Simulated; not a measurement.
# How far is this InAs3 from the hull?

The calculation used DFT PBE, scalar-relativistic, plane waves, PAW. All cells share a 420 eV cutoff and Γ-centred k meshes spaced at most about 0.3 Å⁻¹ (about 0.25 or finer for metals, 2π included). No spin polarisation.

The zero of energy is the elements' standard structures at the same level; no fitted shifts are applied.

Temperature and zero-point effects are left out. The reference form of As is held partly by dispersion forces, which this level lacks.

The competitors are the elements and 2 reference phases of this chemical system (from databases or known types: In3As, InAs), relaxed at the same level; other known phases may be missing.

The candidate was reached from: Zr3Ag type (P4/mmm).

```xyz
4
Lattice="4.4458 0.0000 0.0000 0.0000 4.4458 0.0000 0.0000 0.0000 4.3030" Properties=species:S:1:pos:R:3 pbc="T T T"
In    0.0000    0.0000    0.0000
As    2.2229    2.2229    0.0000
As    0.0000    2.2229    2.1515
As    2.2229    0.0000    2.1515
```

Q: Into what would it decompose?

A: Its formation energy is 0.356 eV/atom. The lowest competing mixture at this composition is this:

```
phase      space group             source  share of atoms  ΔE_f (eV/atom)
   As                -            element          0.5000         -0.0005
 InAs  F-43m (No. 216)  Materials Project          0.5000          -0.244
```

The lowest database cell of As (-0.0005) lies slightly below the reference, hence the non-zero entry.

The mixture lies at -0.122 eV/atom, and the candidate lies 0.48 eV/atom above it. The candidate matches no cell in the subsets of the Crystallography Open Database and the Materials Project at hand. A phase this far over the hull is unlikely to be made.
